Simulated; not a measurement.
Given:

AlAs:
```cif
data_Al2As2
_chemical_formula_sum 'Al2 As2'
_space_group_name_H-M_alt 'P 1'
_space_group_IT_number 1
_cell_length_a 3.97090
_cell_length_b 3.97090
_cell_length_c 6.52933
_cell_angle_alpha 90.000
_cell_angle_beta 90.000
_cell_angle_gamma 120.000
loop_
_space_group_symop_operation_xyz
  'x, y, z'
loop_
_atom_site_label
_atom_site_type_symbol
_atom_site_fract_x
_atom_site_fract_y
_atom_site_fract_z
_atom_site_occupancy
Al1 Al 0.33333 0.66667 0.00080 1
Al2 Al 0.66667 0.33333 0.50080 1
As1 As 0.33333 0.66667 0.37520 1
As2 As 0.66667 0.33333 0.87520 1
```

This is the LDA-relaxed structure.

Q: All from DFT-LDA with PAW potentials, unless another level is named. Estimate the electronic dielectric constant ε∞ (DFPT).

A: 9.31 (xx = yy), 9.74 (zz).

Q: Predict the largest static χ(2) component.

A: 73 pm/V.

Q: And the Born charges (a third of the trace)?

A: Al +2.14, As -2.14 e.

Space group P6_3mc (wurtzite). The workflow started from a Materials Project entry (that database holds measured and hypothetical structures alike); the Crystallography Open Database copy checked does not list it. It is not the phase usual at ambient conditions (space group No. 216). Symmetry was held in the LDA relaxation; of distortions, only those at the zone centre were tested. Spin–orbit coupling is left out wherever it is not named.

Potentials: the later of the program's two PAW sets.
